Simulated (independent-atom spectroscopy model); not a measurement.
**X-ray reflectivity of GaP / MgO**

Model calculation of the specular X-ray reflectivity by Parratt recursion with Névot-Croce roughness and Henke factors; no beam divergence or background; θ is the grazing angle of incidence, not 2θ. Photon energy 6930.3 eV; layers from the top.

| layer | density (g/cm³) | thickness (nm) | roughness of its top (nm) |
| --- | --- | --- | --- |
| GaP | 3.87 | 5.71 | 0.18 |
| MgO | 3.58 | substrate | 0.83 |

(θ (°), log₁₀ R): (0.100, -0.01), (0.150, -0.02), (0.200, -0.02), (0.250, -0.03), (0.300, -0.06), (0.350, -0.82), (0.400, -1.29), (0.450, -1.60), (0.500, -1.84), (0.550, -2.04), (0.600, -2.21), (0.650, -2.36), (0.700, -2.50), (0.750, -2.62), (0.800, -2.74), (0.850, -2.86), (0.900, -2.97), (0.950, -3.07), (1.000, -3.17), (1.050, -3.27), (1.100, -3.37), (1.150, -3.46), (1.200, -3.54), (1.250, -3.62), (1.300, -3.69), (1.350, -3.76), (1.400, -3.82), (1.450, -3.88), (1.500, -3.94), (1.550, -4.00), (1.600, -4.06), (1.650, -4.11), (1.700, -4.17), (1.750, -4.23), (1.800, -4.28), (1.850, -4.33), (1.900, -4.39), (1.950, -4.44), (2.000, -4.49), (2.050, -4.54)

The reflectivity stays below one half from 0.35° on. Away from its ends the grid shows no minima deeper than 0.02 in log₁₀ R, and log₁₀ R is -4.5 at 2.05°.
